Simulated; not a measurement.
## Computed properties of Si

Si:
```
CELL_PARAMETERS angstrom
      2.69608     0.00000     0.00000
     -1.34804     2.33488     0.00000
      0.00000     0.00000     4.43023
ATOMIC_POSITIONS crystal
  Si 0.33333 0.66667 0.75000
  Si 0.66667 0.33333 0.25000
```

Space group P6_3/mmc (No. 194), hcp (Mg type); conventional cell a = 2.696 Å, b = 2.696 Å, c = 4.430 Å, α = 90.00°, β = 90.00°, γ = 120.00°.

Method: PBEsol (plane waves, PAW). Geometry: relaxed at this level of theory. Other levels are named where they apply.

Cell and energy:

```
Property              Value
---------------  ----------
Volume per atom    13.94 Å³
Density          3.34 g/cm³
```

Electronic structure:

```
Property                                                                    Result
------------------------------------  --------------------------------------------
Electronic character                                             metallic (no gap)
Density of states at the Fermi level  0.37 states/eV per atom (mean over ±0.08 eV)
```

Mechanics:

```
Quantity                                                                                         Value
--------------------------------------------  --------------------------------------------------------
Bulk modulus (Birch–Murnaghan fit)                                                            95.7 GPa
Pressure derivative B′                                                                             4.6
Elastic constants (relaxed ions, GPa)         C11 = 108, C12 = 87.0, C13 = 86.9, C33 = 127, C44 = 29.5
Mechanical stability                                            stable (all eigenvalues of C positive)
Hill bulk and shear moduli                                                           95.8 and 17.7 GPa
Young's modulus                                                                               50.0 GPa
Poisson's ratio                                                                                   0.41
Debye temperature from the elastic constants                                                     323 K
```

The start of the workflow was typed in or built on a structure type; the Crystallography Open Database copy checked does not list it. It is not the phase usual at ambient conditions (space group No. 227). The PBEsol relaxation kept the symmetry of its start; its stability against distortions is not shown here. As this level gives no gap, shear constants depend on the k-mesh and smearing (Fermi–Dirac, 0.1 eV here). On the denser mesh and wider smearing of the elastic run this cell carries a stress of 1.3 GPa.

Potentials: the earlier of the program's two PAW sets. The files were generated under PBE; for other functionals the program regenerates the frozen cores, and for LDA and PBEsol the local potential too.
